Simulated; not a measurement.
Starting cell, hypothetical Zn$_{2}$BiN$_{3}$ (space group Cmc2_1):

```
CELL_PARAMETERS angstrom
      5.15667    -2.95428     0.00000
      5.15667     2.95428     0.00000
      0.00000     0.00000     5.58775
ATOMIC_POSITIONS crystal
  Zn 0.66077 0.99161 0.70458
  Zn 0.33923 0.00839 0.20458
  Zn 0.00839 0.33923 0.70458
  Zn 0.99161 0.66077 0.20458
  Bi 0.68629 0.31371 0.19525
  Bi 0.31371 0.68629 0.69525
  N  0.66947 0.98412 0.07230
  N  0.33053 0.01588 0.57230
  N  0.01588 0.33053 0.07230
  N  0.98412 0.66947 0.57230
  N  0.67463 0.32537 0.59071
  N  0.32537 0.67463 0.09071
```

A phonon eigenvector at Γ is frozen into this cell: atom i moves by Q times the vector below, so Q is the largest atomic displacement, in Å. The cell is held.

```tsv
atom	x	y	z
Zn1	0.575	0.785	0.231
Zn2	0.575	0.785	-0.231
Zn3	0.575	-0.785	-0.231
Zn4	0.575	-0.785	0.231
Bi5	-0.365	0.000	0.000
Bi6	-0.365	0.000	0.000
N7	-0.081	-0.341	0.100
N8	-0.081	-0.341	-0.100
N9	-0.081	0.341	-0.100
N10	-0.081	0.341	0.100
N11	0.230	0.000	0.000
N12	0.230	0.000	0.000
```

These are PBE (plane waves to 420 eV, PAW, scalar-relativistic) values and carry that method's errors. k mesh 5×5×5 (Γ-centred), Fermi-Dirac smearing 0.05 eV. Energies are smeared free energies. With partly filled bands, energies and forces of such displacements shift with the k mesh and the smearing. At this level Zn2BiN3 has a gap of only about 0.03 eV, less than the smearing, so its band edges are partly filled. Spin-orbit coupling is left out, though Bi is heavy. Zn2BiN3 was placed on the given prototype; in this space group it isn't among the measured cells at hand, so it is a hypothetical phase, unless it forms under other conditions. Zn2BiN3 was relaxed with its symmetry unable to fall. The zero of ΔE is the undisplaced structure. The last digit holds for this mesh only.

```tsv
Q (Å)	ΔE (meV/cell)
-0.1000	147.9
-0.0833	102.6
-0.0667	65.7
-0.0500	36.9
-0.0333	withheld
-0.0167	4.1
0.0000	0.0
0.0167	4.1
0.0333	withheld
0.0500	36.9
0.0667	65.7
0.0833	102.6
0.1000	147.9
```

Task: Fit an even polynomial form (powers 2, 4) to the given rows and predict ΔE at Q = -0.0333.

Result: Least squares on the 11 given rows: ΔE = (14760)·Q² + (3437)·Q⁴, in meV/cell with Q in Å; root-mean-square residual 0.03 meV/cell. At -0.0333 the fit gives 16.4 meV/cell; the calculation gives 16.4 meV/cell, the same to the digits shown. The quadratic term alone would give 16.4 meV/cell.

(A displaced cell: forces are minus the slopes of the energy, force constants its curvatures, and phonons follow from these.)
